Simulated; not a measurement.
AuS (rocksalt structure)

Method: r²SCAN, scalar-relativistic; no spin polarisation; PAW, 500 eV, Γ-centred 12×12×12 mesh, 0.05 eV Gaussian smearing. The datasets are the program's generated set soft_2.

```
Au S
1.0
     0.00000    2.61528    2.61528
     2.61528    0.00000    2.61528
     2.61528    2.61528    0.00000
Au S
1 1
Direct
  0.50000 0.50000 0.50000
  0.00000 0.00000 0.00000
```

The cell came from substitution into a structure type; no database entry of this phase was matched, which doesn't show that none exists.

The run above is the reference. The same cell was run again with other input settings; several of them aren't fit for production, so the rows show the settings' effect and aren't properties of the material.

| keys changed | outcome | ΔE (meV/atom) | P (GPa) | gap on the mesh (eV) | cell moment (μB) | largest force component (eV/Å) | SCF iterations | rough core-seconds | new warnings |
| --- | --- | --- | --- | --- | --- | --- | --- | --- | --- |
| none (reference) | converged | 0.0 | 0.0 | metal | – | 0.000 | – | – | – |
| scf.eigensolver.kind: "davidson"; basis.precision: "f64"; hamiltonian.hubbard: {"sites": [{"species": "Au", "l": "d", "u_eff": 4.0}], "double_counting": "amf"} | converged | – | -0.2 | metal | – | 0.000 | 7 | 9 | filled band counts differ across k points |
| hamiltonian.hubbard: {"sites": [{"species": "Au", "l": "d", "u_eff": 4.0}], "double_counting": "fll"} | converged | – | 2.3 | metal | – | 0.000 | 7 | 10 | filled band counts differ across k points |
| basis.ecutwfc: 500 → "25.7 Ry"; scf.algorithm: "direct_min"; hamiltonian.hubbard: {"sites": [{"species": "Au", "l": "d", "u_eff": 6.0}], "double_counting": "amf"} | converged | – | -0.3 | metal | – | 0.000 | 7 | 15 | cutoff below recommended; filled band counts differ across k points |
| hamiltonian.dispersion: "d3bj"; scf.initial_density.chi_scale: 0.1 | converged | – | -2.1 | metal | – | 0.000 | 7 | 6 | dispersion damping borrowed |
| basis.xc_grid: 4; basis.ecutwfc: 500 → "600 eV"; scf.convergence.dr2_threshold: 1e-05 | converged | -0.8 | 0.0 | metal | – | 0.000 | 6 | 8 | force scf threshold loose; stress scf threshold loose |
| scf.convergence.dr2_threshold: 1e-11; scf.occupations.method: "gaussian" → "cold"; scf.occupations.width: 0.05 → 0.005 | converged | 0.1 | 0.0 | metal | – | 0.000 | 8 | 7 | – |

ΔE is the energy with the smearing extrapolated to zero. It is left out where the change alters the Hamiltonian or the spin treatment. The varied runs start from atomic densities (corrected by the program's trained start where that serves), with the default search for lower states unless a row changes it.

**Question.** What happens with these changes: hamiltonian.xc: "r2scan" → "pbe"; kpoints.mp_grid.grid: [12, 12, 12] → [10, 10, 10]; scf.eigensolver.kind: "davidson"?

**Answer.** outcome converged, P (GPa) 2.4, gap on the mesh (eV) metal, largest force component (eV/Å) 0.000, SCF iterations 6, rough core-seconds 2.2.

**Question.** What happens with these changes: basis.ecutwfc: 500 → "800 eV"; scf.initial_density.chi_scale: 0.0; scf.occupations.width: 0.05 → null; scf.occupations.method: "gaussian" → "tetrahedron"?

**Answer.** outcome converged, ΔE (meV/atom) -3.0, P (GPa) 0.1, gap on the mesh (eV) metal, largest force component (eV/Å) 0.000, SCF iterations 7, rough core-seconds 13, new warnings band table not solved further; tetrahedron derivatives may miss energy slope.

The pair part of a dispersion correction pulls inward (a three-body part mostly pushes out), and in metals and ionic crystals with large ions it often overbinds.

Of the reference: No spin–orbit coupling, a notable omission for heavy elements. The cell is a metal with an odd number of electrons, and spin polarisation wasn't tried.

Hardware for the timed runs behind this: 2 threads of Arm Neoverse V1. The hosts were shared, and the program was a development build.
